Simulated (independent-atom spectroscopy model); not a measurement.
Line intensities are computed for a thin foil, without absorption or detector efficiency. Only a fixed set of main lines is modelled (Kα, Kβ; from Sc Lℓ, Lη, Lα, Lβ1-4,6,15, Lγ1-3; from Gd Mα and Mβ, which are rough), and Siegbahn partners within 80 eV are merged at their weighted mean. Lines under 0.5 % are left out. Conditions: 100 keV beam, spectrum up to 20 keV.

Question: Every element of the compound shows at least one peak. Which elements are present, and in what ratio?

| energy (keV) | relative intensity |
| --- | --- |
| 0.525 | 100.0 |
| 0.615 | 7.7 |
| 0.628 | 2.1 |
| 0.704 | 72.1 |
| 0.718 | 20.6 |
| 0.792 | 4.1 |
| 0.957 | 2.4 |
| 0.984 | 0.98 |
| 1.098 | 45.8 |
| 1.125 | 20.8 |
| 1.193 | 2.6 |
| 6.400 | 87.0 |
| 7.058 | 11.7 |
| 9.243 | 36.1 |
| 10.263 | 5.1 |

In this model the signal per atom, relative to the largest, is 0.546 for the peak at 0.525, 0.950 for the peak at 6.400, 1.00 for the peak at 1.098.

Answer: GaFe₂O₄. Assignments: 0.525 O Kα1,2, 0.615 Fe Lℓ, 0.628 Fe Lη, 0.704 Fe Lα1,2, 0.718 Fe Lβ1, 0.792 Fe Lβ3,4, 0.957 Ga Lℓ, 0.984 Ga Lη, 1.098 Ga Lα1,2, 1.125 Ga Lβ1, 1.193 Ga Lβ3,4, 6.400 Fe Kα1,2, 7.058 Fe Kβ1,3, 9.243 Ga Kα1,2, 10.263 Ga Kβ1,3. Intensity over signal per atom gives O 100.0/0.546 ≈ 180, Fe 87.0/0.950 ≈ 92, Ga 45.8/1.00 ≈ 46, in the ratio 4 : 2 : 1.
